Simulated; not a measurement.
The relaxed structure here is a generated cell of Sn: the first start was made by placing the elements on the sites of a structure type, and the end was not matched to a known phase here, so it may be hypothetical. Known forms of Sn include space group No. 141, 227.

One stationary structure of Sn. These are r2SCAN (plane waves to 500 eV, PAW, scalar-relativistic) values and carry that method's errors.

```
CELL_PARAMETERS angstrom
      3.05468     0.00000     0.00000
      0.00000     3.05468     0.00000
      0.00000     0.00000     3.05468
ATOMIC_POSITIONS crystal
  Sn 0.50000 0.50000 0.50000
```

Find the space group and the Wyckoff positions (tolerance 0.01 Å).

Space group Pm-3m (No. 221); a = 3.055 Å, b = 3.055 Å, c = 3.055 Å, α = 90.00°, β = 90.00°, γ = 90.00°

| atom | site | symmetry | x | y | z |
|---|---|---|---|---|---|
| Sn | 1b | m-3m | 0.5000 | 0.5000 | 0.5000 |

This is the AFLOW prototype A_cP1_221_a (A_h).

Give the shortest distances between elements (the closest pairs, up to four, under 3.6 Å).

Sn–Sn 3.05 Å.

```yaml
volume_per_atom: 28.50 Å³
band_gap: no gap (metallic)
Density of states at the Fermi level: about 0.73 states/eV/atom (0.05 eV Fermi–Dirac broadening, 15×15×15 k-mesh)
```

No spin polarisation in the result.

The run could not lose the symmetry of its start: the end is stationary, and may be a saddle point rather than a minimum.
